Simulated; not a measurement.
Given:

NiO:
```cif
data_Ni2O2
_chemical_formula_sum 'O2 Ni2'
_space_group_name_H-M_alt 'P 1'
_space_group_IT_number 1
_cell_length_a 5.08626
_cell_length_b 5.08626
_cell_length_c 5.08626
_cell_angle_alpha 33.688
_cell_angle_beta 33.688
_cell_angle_gamma 33.688
loop_
_space_group_symop_operation_xyz
  'x, y, z'
loop_
_atom_site_label
_atom_site_type_symbol
_atom_site_fract_x
_atom_site_fract_y
_atom_site_fract_z
_atom_site_occupancy
O1 O 0.25000 0.25000 0.25000 1
Ni1 Ni 0.00000 0.00000 0.00000 1
O2 O 0.75000 0.75000 0.75000 1
Ni2 Ni 0.50000 0.50000 0.50000 1
```
The run is spin-polarised.

This is the r²SCAN-relaxed structure.

Question: All from r²SCAN in a plane-wave PAW code, unless another level is named. Give the magnetic order.

Answer: antiferromagnetic.

Question: Next, the Bader charges?

Answer: O -1.25, Ni +1.25 e.

Space group R-3m (nearly rock salt). The cell lies within 0.08 Å of space group Fm-3m (rock salt), so the lower symmetry may be a remainder of the relaxation or due to the spin order. The cell was relaxed with r²SCAN under the symmetry of its start, as lowered by the spin order. Magnetic state: antiferromagnetic, chosen from 3 collinear starts compared on coarse meshes (ties went to the first, and starts can fall back to one state), not a proven ground state. Textbook magnetic order: antiferromagnetic. Other orbital occupations within this spin state were not tried. No Hubbard U is applied.

Potentials: the later of the program's two PAW sets.
